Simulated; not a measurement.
BaCu₂S₂:
```xyz
5
Lattice="-1.9440 1.9440 6.3206 1.9440 -1.9440 6.3206 1.9440 1.9440 -6.3206" Properties=species:S:1:pos:R:3 pbc="T T T"
Ba     0.0000     0.0000     0.0000
Cu     0.0000     1.9440     3.1603
Cu     1.9440     0.0000     3.1603
S      0.0000     0.0000     8.0924
S      0.0000     0.0000     4.5488
```

Relaxed with r²SCAN (plane waves, PAW). Indices refer to the conventional cell of I4/mmm, a = b = 3.888 Å, c = 12.641 Å, α = β = γ = 90.00°.

Task: Simulate the powder diffraction pattern (Cu Kα, λ = 1.54184 Å; lines above 1 %) up to 2θ = 90°.

Result: Simulated powder pattern, Cu Kα, λ = 1.54184 Å (kinematic, ideal powder, no thermal factors, no anomalous dispersion; the 30 strongest lines at most, above 1 %, up to 2θ = 90°):

| 2θ (°) | d (Å) | I/Imax (%) | hkl |
|---|---|---|---|
| 14.01 | 6.321 | 1.7 | (002) |
| 23.95 | 3.716 | 32 | (101) |
| 28.24 | 3.160 | 30 | (004) |
| 31.30 | 2.857 | 77 | (103) |
| 32.57 | 2.749 | 3.4 | (110) |
| 35.61 | 2.521 | 100 | (112) |
| 42.66 | 2.120 | 21 | (105) |
| 43.64 | 2.074 | 3.6 | (114) |
| 46.73 | 1.944 | 38 | (200) |
| 53.17 | 1.723 | 8.0 | (211) |
| 54.90 | 1.672 | 38 | (116) |
| 55.50 | 1.656 | 18 | (204) |
| 56.16 | 1.638 | 2.0 | (107) |
| 57.32 | 1.607 | 26 | (213) |
| 58.40 | 1.580 | 8.5 | (008) |
| 65.11 | 1.433 | 11 | (215) |
| 68.23 | 1.375 | 12 | (220) |
| 71.40 | 1.321 | 3.6 | (109) |
| 73.45 | 1.289 | 1.5 | (301) |
| 75.41 | 1.261 | 6.9 | (224) |
| 75.97 | 1.253 | 1.6 | (217) |
| 76.98 | 1.239 | 5.4 | (303) |
| 77.91 | 1.226 | 14 | (208) |
| 79.40 | 1.207 | 18 | (312) |
| 83.89 | 1.153 | 2.9 | (305) |
| 84.32 | 1.149 | 5.5 | (1 1 10) |
| 88.78 | 1.102 | 4.2 | (1 0 11) |
| 89.75 | 1.093 | 4.2 | (219) |

The first step of the workflow began from a Materials Project structure, measured or hypothetical; the Crystallography Open Database copy checked does not list it. COD files the formula under space group No. 33, 62, so this cell is another polymorph or a model. Its standing as an ambient phase is unchecked. Symmetry was held in the r²SCAN relaxation; whether a distortion lowers the energy is not shown. No spin polarisation was allowed. Spin–orbit coupling is left out wherever it is not named.

Potentials: the later of the program's two PAW sets.
